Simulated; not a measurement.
B₄C in space group R-3m (No. 166; B on 18h, B on 18h, C on 6c, C on 3b) at seven volumes, r²SCAN in a plane-wave PAW code, shape and atoms relaxed at each. One row is withheld.

| V (Å³/atom) | P (GPa) | gap on the k-mesh (eV) |
|---|---|---|
| 6.709 | 26.11 | 1.76 |
| 6.930 | 16.18 | 1.78 |
| 7.152 | 7.53 | 1.80 |
| 7.373 | 0.00 | 1.81 |
| 7.594 | ? | ? |
| 7.815 | -12.26 | 1.84 |
| 8.036 | -17.21 | 1.85 |

Task: Fit the shown pressures and predict the withheld one.

Result: Third-order Birch–Murnaghan: P = (3/2)B₀(x^(7/2) − x^(5/2))[1 + (3/4)(B′ − 4)(x − 1)] with x = (V₀/V)^(2/3). Least squares on the six rows gives V₀ = 7.373 Å³/atom, B₀ = 233.6 GPa, B′ = 3.59. At V = 7.594, x = 0.9805 and P = -6.54 GPa. The run itself gave -6.55 GPa.

Task: Do the same for the gap.

Result: A parabola in y = ln(V/V₀) gives E_g = 1.81 + (0.5)y + (-1)y² eV; at y = 0.0295 the fit with unrounded coefficients gives 1.83 eV. The run gave 1.83 eV.

The first step of the workflow began from a Materials Project structure, measured or hypothetical; the Crystallography Open Database copy checked does not list it. It is the idealised model of boron carbide, with all-boron B₁₂ icosahedra and C–C–C chains; in the real material the chains are mostly C–B–C and some carbon sits in the icosahedra. Symmetry was held in the r²SCAN relaxation; whether a distortion lowers the energy is not shown.

Potentials: the later of the program's two PAW sets.
